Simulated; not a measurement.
AlN:
```
CELL_PARAMETERS angstrom
      0.00000     2.03528     2.03528
      2.03528     0.00000     2.03528
      2.03528     2.03528     0.00000
ATOMIC_POSITIONS crystal
  Al 0.00000 0.00000 0.00000
  N  0.50000 0.50000 0.50000
```

Relaxed with PBE.

Problem. Give charges and volumes of the independent atoms from Bader basins, the unnamed program at the PBE level (PAW).

Solution. 

| atom | Bader charge (e) | Bader volume (Å³) |
|---|---|---|
| Al1 | +2.49 | 3.4 |
| N2 | -2.49 | 13.4 |

Space group Fm-3m (rock salt). This is a known high-pressure phase of the composition, computed here at zero pressure and temperature. The PBE relaxation kept the symmetry of its start; phonons on a q-mesh show no instability.

Potentials: the later of the program's two PAW sets.
